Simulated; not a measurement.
**Mo₂NO₂ as a free-standing sheet: computed properties**

Mo2NO2:
```xyz
5
Lattice="2.8126 0.0000 0.0000 -1.4063 2.4358 0.0000 0.0000 0.0000 37.0000" Properties=species:S:1:pos:R:3 pbc="T T F"
O      0.0000     1.6239    15.8213
Mo     1.4063     0.8119    17.0495
N      0.0000     0.0000    18.6506
Mo     0.0000     1.6239    19.9702
O      0.0000     0.0000    21.1787
```
The layer is periodic in x and y and isolated along z.

Method: r²SCAN+D4 (plane waves, PAW). Lattice and atoms are relaxed at this level; other levels are named.

Structure:

- In-plane lattice: a = 2.813 Å
- Distance between the outermost nuclei: 5.36 Å

Electronic structure:

Electronic character: metallic
Work function: 6.34 eV through the upper face (larger z), 7.42 eV through the lower face
Step of the vacuum level across the layer: 1.08 eV
Gap with spin–orbit coupling: none

Charges:

Bader charges: O -0.99 to -0.98, Mo +1.62 to +1.83, N -1.48 e

Space group P3m1 (M2XT2 MXene (mixed sites)-type). The layer was typed in or built on a layer type; whether it exists free-standing was not checked. The r²SCAN+D4 relaxation kept the symmetry of its start; its stability against distortions is not shown here. The workflow began spin-polarised and lost its moments. No Hubbard U is applied. Spin–orbit coupling is left out wherever it is not named.

Potentials: the later of the program's two PAW sets.
